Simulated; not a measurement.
Problem. F in space group C2/c (No. 15; F on 8f) is relaxed with plane-wave PAW r²SCAN+D4. What lattice parameters of the conventional cell result?

Solution. a = 5.059 Å, b = 3.314 Å, c = 6.616 Å, β = 92.1°.

Problem. Give the free coordinates with the occupied sites.

Solution. In one choice of origin and axes:

| atom | site | symmetry | x | y | z |
|---|---|---|---|---|---|
| F | 8f | 1 | 0.2533 | 0.3424 | 0.0952 |

Problem. Is it a metal or does it have a gap at this level?

Solution. A gap of 3.90 eV, direct.

The r²SCAN+D4 relaxation kept the symmetry of its start. The substance is a gas or liquid at ambient conditions; this is its low-temperature solid.

Potentials: the later of the program's two PAW sets.
